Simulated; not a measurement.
Rb$_{2}$MgCl$_{4}$:
```
Rb2MgCl4
1.0
   -2.49690     2.49690     8.11096
    2.49690    -2.49690     8.11096
    2.49690     2.49690    -8.11096
Rb Mg Cl
2 1 4
Direct
  0.35716   0.35716   0.00000
  0.64284   0.64284   0.00000
  0.00000   0.00000   0.00000
  0.15476   0.15476   0.00000
  0.84524   0.84524   0.00000
  0.50000   0.00000   0.50000
  0.00000   0.50000   0.50000
```

Relaxed with r²SCAN.

Q: Give charges and volumes of the independent atoms from Bader basins, DFT-r²SCAN with PAW potentials.

A: 

```json
[
 {"atom": "Rb1", "Bader charge (e)": "+0.88", "Bader volume (Å³)": "28.4"},
 {"atom": "Mg3", "Bader charge (e)": "+1.75", "Bader volume (Å³)": "5.5"},
 {"atom": "Cl4", "Bader charge (e)": "-0.87", "Bader volume (Å³)": "37.3"},
 {"atom": "Cl6", "Bader charge (e)": "-0.88", "Bader volume (Å³)": "29.5"}
]
```

Summed over all seven atoms, these volumes fall a little short of the cell volume (202.3 Å³), so they do not account for all of the space. Space group I4/mmm. The workflow started from a Materials Project entry (that database holds measured and hypothetical structures alike); the Crystallography Open Database copy checked does not list it. Its standing as an ambient phase is unchecked. The r²SCAN relaxation kept the symmetry of its start; its stability against distortions is not shown here.

Potentials: the later of the program's two PAW sets.
